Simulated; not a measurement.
# ThP₃ in the AuCu3-type structure

Method: PBEsol, scalar-relativistic; no spin polarisation; PAW, 420 eV, 8×8×8 k-mesh, Gaussian smearing of 0.05 eV. The datasets are the program's generated set soft_2.

```
CELL_PARAMETERS angstrom
4.14926 0.00000 0.00000
0.00000 4.14926 0.00000
0.00000 0.00000 4.14926
ATOMIC_POSITIONS crystal
Th 0.00000 0.00000 0.00000
P 0.00000 0.50000 0.50000
P 0.50000 0.50000 0.00000
P 0.50000 0.00000 0.50000
```

The structure was built from a prototype; whether the compound forms in it isn't claimed.

The cell has space group Pm-3m (read at 0.01 Å). In it the stress is -0.04, -0.04, -0.04, 0.00, 0.00, 0.00 GPa and the largest force component 0.000 eV/Å. Each change below starts from this cell, without further relaxation. Stress is in GPa, positive in compression, in the order xx, yy, zz, yz, xz, xy; energies are counted from the cell above and are free energies with the smearing's entropy, which match forces and stress in a metal.

Q: One atom was moved along a Cartesian axis, and these forces appeared. Which atom, and about how far?
```
atom  Fx (eV/Å)      Fy     Fz
 Th1      0.000  -2.104  0.000
  P2      0.000   1.068  0.000
  P3      0.000   1.068  0.000
  P4      0.000  -0.033  0.000
```

A: Atom 1 (Th) is moved by 0.20 Å along y; the energy changes by 205.2 meV per cell.

Q: What stress follows from an engineering strain of 1 % in yz, atoms carried along?

A: -0.07, 0.00, 0.00, -0.89, 0.00, 0.00 GPa; the energy changes by 2.0 meV per cell.
The change of the stress over the strain gives a clamped-atom stiffness of about 89 GPa for this component.
In a harmonic crystal the energy would rise by V(½Cε² − σ₀ε), with σ₀ the stress of the unstrained cell, = 2.0 meV, which matches.

No spin–orbit coupling, a notable omission for heavy elements. The cell is a metal with an odd number of electrons, and spin polarisation wasn't tried.

Cost: 3 timed runs behind this (PBEsol single point; inputs of 4 atoms) took 1.8 to 3 s of wall time each, on 4 threads of Arm Neoverse V2. Launch command: `dft run input.yaml --threads 4 --pin off --max-ram 4096MiB --backend cpu --events-out ev --progress --plain --runs-dir out`. The hosts were shared, and the program was a development build.
